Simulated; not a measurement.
The computed numbers are results of r²SCAN, scalar-relativistic (no spin polarisation) in a plane-wave PAW code at 600 eV, 8×8×8 k-mesh, Gaussian smearing of 0.05 eV; PAW files: the program's generated set soft_2.

A crystal of composition XSe, relaxed at this level of theory, gives this pattern between 10° and 80°.

Cu Kα1 powder pattern (kinematic, no thermal factors).
```json
{"2θ (°)": "21.91", "relative intensity": "100"}
{"2θ (°)": "25.35", "relative intensity": "18"}
{"2θ (°)": "36.16", "relative intensity": "71"}
{"2θ (°)": "42.68", "relative intensity": "55"}
{"2θ (°)": "44.68", "relative intensity": "6"}
{"2θ (°)": "52.07", "relative intensity": "13"}
{"2θ (°)": "57.15", "relative intensity": "24"}
{"2θ (°)": "58.77", "relative intensity": "8"}
{"2θ (°)": "65.03", "relative intensity": "27"}
{"2θ (°)": "69.52", "relative intensity": "18"}
{"2θ (°)": "76.73", "relative intensity": "8"}
```

Problem. Which lattice and cell does the pattern come from?

Solution. Cubic, space group F-43m (No. 216), a = 7.020 Å, b = 7.020 Å, c = 7.020 Å, α = 90.00°, β = 90.00°, γ = 90.00°. The line positions fix the lattice at most, not the space group, and lines under 1 % of the strongest aren't listed; this is the group of the computed cell.

The calculation on XSe, where X is one element, gave:

```json
{"Band gap": "zero (metallic)", "Density of states at the Fermi level": "0.98 states/(eV·atom)", "f electrons (orthogonalised atomic orbitals)": "X 0.35", "Formation energy from the elements (0 K, uncorrected)": "-1.64 eV/atom", "Bulk modulus (Birch–Murnaghan)": "42 GPa"}
```

Sites: X on 4a, Se on 4d.

Problem. Which element is X?
A. Th
B. Ra
C. Ac
D. Pa

Solution. C. X is Ac, so the compound is AcSe.

The start was a prototype's sites filled with these elements, not a measured cell.

For elements this heavy, spin–orbit coupling would shift levels and gaps; it isn't included here. The cell is a metal with an odd number of electrons, and spin polarisation wasn't tried.

Time and hardware: 6 of the runs behind this (r2SCAN single point; inputs of 2 atoms) took 7.2 to 41 s of wall time each (median 9.2 s), on 2 threads of Arm Neoverse V2. Launch command: `dft run input.yaml --threads 2 --pin off --max-ram 3072MiB --backend cpu --events-out ev --progress --plain --runs-dir out`. The hosts were shared, so the times are rough. The program was a development build.
